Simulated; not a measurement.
Relaxed-ion elastic tensor of EuO (rock salt, space group No. 225) in GPa (Voigt order), the unnamed program at the r²SCAN level (PAW); density 8.68 g/cm³, 16.07 Å³ per atom.

```json
[
 {"": "1", "1": "220", "2": "47.0", "3": "47.0", "4": "0.0", "5": "0.0", "6": "0.0"},
 {"": "2", "1": "47.0", "2": "220", "3": "47.0", "4": "0.0", "5": "0.0", "6": "0.0"},
 {"": "3", "1": "47.0", "2": "47.0", "3": "220", "4": "0.0", "5": "0.0", "6": "0.0"},
 {"": "4", "1": "0.0", "2": "0.0", "3": "0.0", "4": "56.4", "5": "0.0", "6": "0.0"},
 {"": "5", "1": "0.0", "2": "0.0", "3": "0.0", "4": "0.0", "5": "56.4", "6": "0.0"},
 {"": "6", "1": "0.0", "2": "0.0", "3": "0.0", "4": "0.0", "5": "0.0", "6": "56.4"}
]
```

Q: Is the crystal mechanically stable?

A: Yes: the smallest eigenvalue of C is 56.4 GPa.

Q: Work out the Voigt, Reuss and Hill averages.

A: K_V = 105, K_R = 105, K_H = 105; G_V = 68.4, G_R = 65.5, G_H = 67.0 GPa.

Q: Give Young's modulus, Poisson's ratio, Pugh's ratio and the universal anisotropy index.

A: E = 9KG/(3K + G) = 166 GPa; ν = 0.24; K/G = 1.56 (brittle by the Pugh limit of 1.75); A_U = 5G_V/G_R + K_V/K_R − 6 = 0.22.

Q: Estimate the sound speeds and the Debye temperature.

A: v_l = √((K + 4G/3)/ρ) = 4730 m/s, v_t = √(G/ρ) = 2780 m/s, mean 3080 m/s; Θ = (h/k)(3n/4πV)^(1/3) v_m = 363 K.

Space group Fm-3m (rock salt). The r²SCAN relaxation kept the symmetry of its start. The final state is ferromagnetic, chosen from 3 collinear starts compared on coarse meshes (ties went to the first, and starts can fall back to one state), not a proven ground state. Textbook magnetic order: ferromagnetic. The 4f shell is in the valence, and the state reached may lie above the lowest one. Other orbital occupations within this spin state were not tried. No Hubbard U is applied. Real EuO is a ferromagnetic semiconductor, but this level wrongly makes it a metal, so the tensor is that of a gapless state. Its shear constants depend on the k-mesh and smearing (Fermi–Dirac, 0.1 eV here). Spin–orbit coupling is left out wherever it is not named.

Potentials: the later of the program's two PAW sets.
